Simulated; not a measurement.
### Question
Each is relaxed and computed with an electronic-structure code at the PBEsol level (PAW). Which alone has a direct gap?
A) YN, rock salt
B) AlN, P6_3mc (Al on 2a, Al on 2b, N on 2a, N on 2b)
C) BN, wurtzite
D) GaN, zinc blende

### Answer
D, GaN, zinc blende. GaN: gap 1.70 eV (direct); BN: gap 4.96 eV (indirect); AlN: gap 3.90 eV (indirect); YN: gap 0.07 eV (indirect). Not the usual ambient phase: AlN, P6_3mc (Al on 2a, Al on 2b, N on 2a, N on 2b). All cells were relaxed under the symmetry of their starts (and spin orders); stability against distortions was not tested throughout. Rows with no word on spin ran without spin polarisation. Scalar-relativistic: spin–orbit coupling is off unless named, which matters more the heavier the elements.

Potentials: the later of the program's two PAW sets.
